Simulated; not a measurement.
LaGaHO₂ in space group P4/mmm (No. 123; La on 1d, Ga on 1a, O on 2f, H on 1b), plane-wave PAW PBEsol, all energies at zero smearing, with the estimated change up to a 700 eV cutoff added, with one set of potentials and settings (totals compare only within such a set). Cell of 5 atoms (1 La, 1 Ga, 2 O, 1 H): -11045.571 eV.

```json
[
 {"element": "La", "reference phase": "P6_3/mmc, 4 atoms in the cell", "E (eV/atom)": "-6161.4715"},
 {"element": "Ga", "reference phase": "Cmce, 4 atoms in the cell", "E (eV/atom)": "-3743.2073"},
 {"element": "O", "reference phase": "C2/m, 4 atoms in the cell, spin-polarised", "E (eV/atom)": "-558.3609"},
 {"element": "H", "reference phase": "Cmce, 4 atoms in the cell", "E (eV/atom)": "-15.6186"}
]
```

Formation energy per atom, worked out: (-11045.571 − 1×(-6161.4715) − 1×(-3743.2073) − 2×(-558.3609) − 1×(-15.6186))/5 = -1.710 eV/atom (-165 kJ per mol of atoms), at 0 K, without zero-point energy or fitted corrections.

The start of the workflow was typed in or built on a structure type; neither database checked (COD, Materials Project) lists it. Whether it is the stable phase at ambient conditions was not checked. The cell was relaxed with PBEsol under the symmetry of its start; whether a distortion lowers the energy is not shown. The references are the lowest solids computed at this level, not always the standard phases (solids in place of the gases). Scalar-relativistic: spin–orbit coupling is off unless named, which matters more the heavier the elements.

Potentials: the earlier of the program's two PAW sets. The files were generated under PBE; for other functionals the program regenerates the frozen cores, and for LDA and PBEsol the local potential too.
